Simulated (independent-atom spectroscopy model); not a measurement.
Simulated ion backscattering from a thin film (Rutherford cross sections with L'Ecuyer screening, mean atomic weights, no energy loss or resonances); ideal resolution, and atoms about as light as the ion give no peak. Conditions: 2 MeV ⁴He ions, scattering angle 170°.

Task: Which composition gives this spectrum?

```
energy (keV)  relative intensity
         427                 1.5
        1527                58.0
        1826               100.0
```

In this model the signal per atom, relative to the largest, is 0.00377 for the peak at 427, 0.145 for the peak at 1527, 1.00 for the peak at 1826.

A. LuCo₄B₄
B. LuCoB₄
C. LuCo₃B₂
D. Lu₃Co₁₁B₄

Result: A. Assignments: 427 B, 1527 Co, 1826 Lu. Intensity over signal per atom gives B 1.5/0.00377 ≈ 400, Co 58.0/0.145 ≈ 400, Lu 100.0/1.00 ≈ 100, in the ratio 4 : 4 : 1.
